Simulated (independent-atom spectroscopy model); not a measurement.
Model calculation of the specular X-ray reflectivity by Parratt recursion with Névot-Croce roughness and Henke factors; no beam divergence or background; θ is the grazing angle of incidence, not 2θ. Photon energy 8047.8 eV (λ = 1.5406 Å).

Task: A film of LiF lies on Si (density 2.33 g/cm³, roughness 0.3 nm). What thickness, density and surface roughness give this curve?

(θ (°), log₁₀ R): (0.090, 0.00), (0.130, 0.00), (0.170, -0.01), (0.210, -0.02), (0.250, -1.19), (0.290, -1.35), (0.330, -1.77), (0.370, -2.21), (0.410, -2.33), (0.450, -2.41), (0.490, -2.64), (0.530, -2.97), (0.570, -3.15), (0.610, -3.16), (0.650, -3.24), (0.690, -3.47), (0.730, -3.77), (0.770, -3.85), (0.810, -3.82), (0.850, -3.90), (0.890, -4.15), (0.930, -4.46), (0.970, -4.48), (1.010, -4.41), (1.050, -4.49), (1.090, -4.78), (1.130, -5.13), (1.170, -5.08), (1.210, -4.96), (1.250, -5.05), (1.290, -5.38), (1.330, -5.84), (1.370, -5.69), (1.410, -5.50), (1.450, -5.58), (1.490, -5.98), (1.530, -6.66), (1.570, -6.28), (1.610, -6.02), (1.650, -6.10), (1.690, -6.55), (1.730, -7.81), (1.770, -6.85), (1.810, -6.50), (1.850, -6.57), (1.890, -7.05), (1.930, -8.91), (1.970, -7.31), (2.010, -6.95), (2.050, -7.01), (2.090, -7.42), (2.130, -8.13), (2.170, -7.63), (2.210, -7.34), (2.250, -7.39), (2.290, -7.69), (2.330, -8.03), (2.370, -7.85), (2.410, -7.68), (2.450, -7.72)

Result: The curve was made with thickness 21.9 nm, density 2.3 g/cm³ and roughness 0.85 nm. In a fit the fringe spacing fixes the thickness, the fringe contrast the density (the film is lighter than the substrate, whose critical angle can dominate), and the decay at high angle the roughness. Three successive clear minima on this grid, from 1.93° to 2.33°, give λ/(2Δsin θ) ≈ 22 nm without a refraction correction.
